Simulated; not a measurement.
Mn3SiN (anti-perovskite, Pm-3m) at seven volumes, DFT-PBEsol with PAW potentials, scaled uniformly. One row is withheld.

```
V (Å³/atom)  P (GPa)
-----------  -------
9.053          33.14
9.352          20.16
9.650           9.27
9.949          -0.02
10.247         -7.95
10.545        -14.54
10.844             ?
```

Task: Fit the shown pressures and predict the withheld one.

Result: Third-order Birch–Murnaghan: P = (3/2)B₀(x^(7/2) − x^(5/2))[1 + (3/4)(B′ − 4)(x − 1)] with x = (V₀/V)^(2/3). Least squares on the six rows gives V₀ = 9.948 Å³/atom, B₀ = 284.5 GPa, B′ = 4.49. At V = 10.844, x = 0.9441 and P = -20.23 GPa. The run itself gave -19.98 GPa.

The start of the workflow was typed in or built on a structure type; neither database checked (COD, Materials Project) lists it. Its standing as an ambient phase is unchecked. The cell was relaxed with PBEsol under the symmetry of its start; whether a distortion lowers the energy is not shown. The final state is ferromagnetic, chosen from 4 collinear starts compared on coarse meshes (ties went to the first, and starts can fall back to one state), not a proven ground state. The volume moved by -19 % from the start of the relaxation. No Hubbard U is applied.

Potentials: the earlier of the program's two PAW sets. The files were generated under PBE; for other functionals the program regenerates the frozen cores, and for LDA and PBEsol the local potential too.
